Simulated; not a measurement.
Be12W in space group I4/mmm (No. 139; Be on 8i, Be on 8f, Be on 8j, W on 2a) at seven volumes, DFT-PBEsol with PAW potentials, shape and atoms relaxed at each. One row is withheld.

| V (Å³/atom) | P (GPa) |
|---|---|
| 7.528 | 16.51 |
| 7.776 | 10.23 |
| 8.024 | 4.76 |
| 8.272 | 0.00 |
| 8.520 | -4.15 |
| 8.768 | -7.78 |
| 9.017 | ? |

**Question.** Fit the shown pressures and predict the withheld one.

**Answer.** P = (3/2)B₀(x^(7/2) − x^(5/2))[1 + (3/4)(B′ − 4)(x − 1)] with x = (V₀/V)^(2/3). Least squares on the six rows gives V₀ = 8.272 Å³/atom, B₀ = 148 GPa, B′ = 3.56. At V = 9.017, x = 0.9441 and P = -10.94 GPa. The run itself gave -10.94 GPa.

The first step of the workflow began from a Materials Project structure, measured or hypothetical; the Crystallography Open Database copy checked does not list it. Its standing as an ambient phase is unchecked. The cell was relaxed with PBEsol under the symmetry of its start; of distortions, only those at the zone centre were tested. The run is not spin-polarised. Spin–orbit coupling is left out wherever it is not named.

Potentials: the later of the program's two PAW sets.
